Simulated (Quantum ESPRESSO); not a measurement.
SnF3, space group Fm-3m (No. 225):

```
CELL_PARAMETERS angstrom
      0.00000     4.34898     4.34898
      4.34898     0.00000     4.34898
      4.34898     4.34898     0.00000
ATOMIC_POSITIONS crystal
  Sn 0.50000 0.50000 0.50000
  Sn 0.00000 0.00000 0.00000
  F  0.72359 0.27641 0.72359
  F  0.27641 0.72359 0.27641
  F  0.72359 0.27641 0.27641
  F  0.27641 0.72359 0.72359
  F  0.72359 0.72359 0.27641
  F  0.27641 0.27641 0.72359
```
The cell was made here from a computed Materials Project entry: F3 and its equivalents moved by 0.04 Å along (0.00, -1.00, 0.00), space group kept. The parent is SnF3 in Fm-3m; whether this form has been observed was not checked. Stability against distortions was not tested.

```tsv
site	Wyckoff letter	site symmetry
Sn1	b	m-3m
Sn2	a	m-3m
F	e	4mm
```

Cores are frozen. Against all-electron runs on small test molecules, this scheme's |Vzz| missed by −6 to +4 % (−29 % in KF) on F.

Task: Where does symmetry force the field gradient to vanish or to be axial, and what does PBE PAW (JTH datasets; density from pw.x of a modified build of Quantum ESPRESSO, gradients reconstructed from it by a script) give?

Result: 
```json
[
 {"site": "Sn1", "by symmetry": "vanishes (cubic site)", "Vzz (a.u.)": "0", "η_Q": "–"},
 {"site": "Sn2", "by symmetry": "vanishes (cubic site)", "Vzz (a.u.)": "0", "η_Q": "–"},
 {"site": "F", "by symmetry": "axial, η = 0 (an axis of order 3 or more)", "Vzz (a.u.)": "1.419", "η_Q": "0.00"}
]
```
